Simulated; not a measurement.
Computed frozen-phonon scan: hypothetical Al2O3 (space group Amm2)

Relaxed hypothetical Al2O3 (space group Amm2):

```yaml
crystal:
  lattice:
    - [2.82268, 0.00000, 0.00000]
    - [0.00000, 2.66302, 4.15238]
    - [0.00000, -2.66302, 4.15238]
  atoms:
    - { symbol: Al, position: [0.00000, 0.08826, 0.08826] }
    - { symbol: Al, position: [0.50000, 0.74318, 0.74318] }
    - { symbol: O, position: [0.50000, 0.35281, 0.90522] }
    - { symbol: O, position: [0.50000, 0.90522, 0.35281] }
    - { symbol: O, position: [0.00000, 0.86902, 0.86902] }
```

The atoms are displaced by Q × the pattern below (from a DFPT mode at Γ, largest move 1; Q in Å), at fixed cell.

| atom | x | y | z |
|---|---|---|---|
| Al1 | 0.000 | 0.000 | 1.000 |
| Al2 | 0.000 | 0.000 | -0.748 |
| O3 | 0.000 | -0.236 | -0.068 |
| O4 | 0.000 | 0.236 | -0.068 |
| O5 | 0.000 | 0.000 | -0.289 |

Method: PBEsol (plane waves to 420 eV, PAW, scalar-relativistic). k mesh 12×8×8 (Γ-centred), Fermi-Dirac smearing 0.05 eV. Energies are smeared free energies. Compression counts positive. Al2O3 was placed on the given prototype; in this space group it isn't among the measured cells at hand, so it is a hypothetical phase, unless it forms under other conditions; the measured ambient cells at hand have space group No. 167. Al2O3 was relaxed with its symmetry unable to fall. The relaxation of Al2O3 began in Cc and ended in this group. The zero of ΔE is the undisplaced structure.

| Q (Å) | ΔE (meV/cell) | −dE/dQ from forces (eV/Å) | P (GPa) |
|---|---|---|---|
| -0.180 | 1003 | 12.899 | 5.2 |
| -0.150 | 662 | 9.941 | 3.6 |
| -0.120 | 403 | 7.375 | 2.4 |
| -0.090 | 216 | 5.141 | 1.4 |
| -0.060 | 91 | 3.192 | 0.7 |
| -0.030 | 22 | 1.489 | 0.3 |
| 0.000 | 0 | 0.000 | 0.0 |
| 0.030 | 20 | -1.302 | -0.1 |
| 0.060 | 77 | -2.441 | -0.1 |
| 0.090 | 165 | -3.434 | 0.1 |
| 0.120 | 281 | -4.298 | 0.3 |
| 0.150 | 422 | -5.047 | 0.6 |
| 0.180 | 583 | -5.692 | 1.0 |

What the scan shows:

- Energy at Q = 0.180 Å: 583 meV/cell
- Space group of the distorted cell: Amm2 (No. 38), as undistorted: a fully symmetric mode
- Symmetry of the curve: not even: the negative side lies higher at ±0.180 Å
- Shape of the curve: a single well with its minimum at or next to zero displacement
- Harmonic wavenumber from the curvature (finite differences): 527 cm⁻¹
- Wavenumber by perturbation theory (DFPT, on another k mesh): 527 cm⁻¹

(A displaced cell: forces are minus the slopes of the energy, force constants its curvatures, and phonons follow from these.)
